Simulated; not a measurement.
RhPb:
```yaml
crystal:
  lattice:
    - [3.32317, 0.00000, 0.00000]
    - [0.00000, 3.32317, 0.00000]
    - [0.00000, 0.00000, 3.32317]
  atoms:
    - { symbol: Pb, position: [0.00000, 0.00000, 0.00000] }
    - { symbol: Rh, position: [0.50000, 0.50000, 0.50000] }
```

Relaxed with PBEsol. Special points in fractions of this cell's reciprocal vectors: Γ (0.000, 0.000, 0.000); X (0.000, 0.500, 0.000); M (0.500, 0.500, 0.000); R (0.500, 0.500, 0.500).

Question: List the band energies nearest the Fermi level at these points for plane-wave PAW PBEsol.

Answer: In eV from the Fermi level; about four levels below and three above (degenerate sets whole), none deeper than 8.9 eV; points with the same levels are listed once.

```csv
k,below,above
Γ,-3.02 -3.02 -1.18 -1.18 -1.18,2.83 2.83 2.83
X,-2.59 -2.59 -1.30 -0.18,8.12 8.12 8.57
M,-2.74 -1.67 -1.67 -0.50,0.43 2.87 7.27
R,-4.86 -4.86 -4.86 -0.45 -0.45,3.71 3.71 3.71
```

Space group Pm-3m (CsCl type). A made-up cell: these elements were put on the sites of a structure type; neither database checked (COD, Materials Project) lists it. COD files the formula under space group No. 191. Whether it is the stable phase at ambient conditions was not checked. The PBEsol relaxation kept the symmetry of its start; its stability against distortions is not shown here. The run is not spin-polarised. Spin–orbit coupling is left out wherever it is not named.

Potentials: the earlier of the program's two PAW sets. The files were generated under PBE; for other functionals the program regenerates the frozen cores, and for LDA and PBEsol the local potential too.
